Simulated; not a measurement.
# Acoustic Bragg mirrors: impedance contrast

Candidates compared on computed values. An acoustic mirror alternates quarter-wave layers of high and low impedance; the larger the ratio, the fewer layers.

The reference row is bcc Mo. Each row is paired with the reference. Frequency 3.5 GHz, 4 pairs, polycrystalline averages.

Methods, by column: density: PBEsol, relaxed cell; longitudinal speed: PBEsol, elastic tensor, Hill average.

Definitions used: Z = ρ v_l; layer = v_l/4f; ratio = larger Z over smaller Z; isolation ≈ 20 × 4 × log₁₀(ratio), up to a constant set by the substrate.

| crystal | density (g/cm³) | v_l (km/s) | impedance (MRayl) | quarter wave (nm) | impedance ratio | isolation (dB) |
|---|---|---|---|---|---|---|
| TiAl3 (I4/mmm) | 3.44 | 8.27 | 28.45 | 591 | 2.402 | 30 |
| HgS (zinc blende) | 7.62 | 3.27 | 24.92 | 234 | 2.742 | 35 |
| HgSe (zinc blende) | 8.05 | 2.97 | 23.91 | 212 | 2.858 | 36 |
| BaZrS3 (Pnma) | 4.44 | 5.26 | 23.35 | 376 | 2.926 | 37 |
| Zn2SeS (R3m, hR4) | 4.84 | 4.84 | 23.43 | 346 | 2.916 | 37 |
| bcc Mo, reference | 10.40 | 6.57 | 68.33 | 469 | 1.000 | 0 |

Runs started from generated or typed cells of the structure named: TiAl3; HgSe; BaZrS3; bcc Mo. No claim is made that these are known or stable phases: Zn2SeS (R3m, hR4). Spin–orbit coupling is left out unless named.

Worked for HgS:

- Z = 7.62 × 3.27 = 24.92 MRayl
- quarter wave: 3.27 km/s/(4 × 3.5 GHz) = 234 nm
- impedance ratio: larger of 24.92/68.33 and its inverse = 2.742
- isolation: 20 × 4 × log₁₀(2.742) = 35 dB

By impedance ratio (highest first): BaZrS3 (2.926 ± 0.093) ≈ Zn2SeS (R3m, hR4) (2.916 ± 0.092) ≈ HgSe (2.858 ± 0.090) ≈ HgS (2.742 ± 0.087), TiAl3 (2.402 ± 0.076). The ± follows from allowances picked for this note (density 1 %, longitudinal speed 3 %), carried to first order and added in quadrature, each row's own inputs moving alone; ≈ joins neighbours closer than their two ± added in quadrature.

Sputtered films are textured or amorphous and softer than these crystals; shear waves need a mirror of their own. Where several phases of a formula are at hand, those over 0.1 eV/atom above the lowest were not drawn (by r²SCAN where it compared them, else by the largest value; a layered or molecular lowest phase counts only with a dispersion term); other phases could lie lower still. Rows are a sample by related chemistry or structure, familiar materials first, kept where one row at least reaches a ratio of 2.5. Limits of the draw: impedance over 8 MRayl; for moduli and speeds, an anisotropy index under 2.5, no layered crystals; no unfamiliar magnets, and cubic perovskites only if shown or known to be stable. As a rule kept out of such tables: 4f compounds, open-shell compounds run without a Hubbard term, cells found unstable in the tests at hand, cells close to a higher symmetry, and runs set to a pressure or over 12 % in volume from the crystal's fullest run.
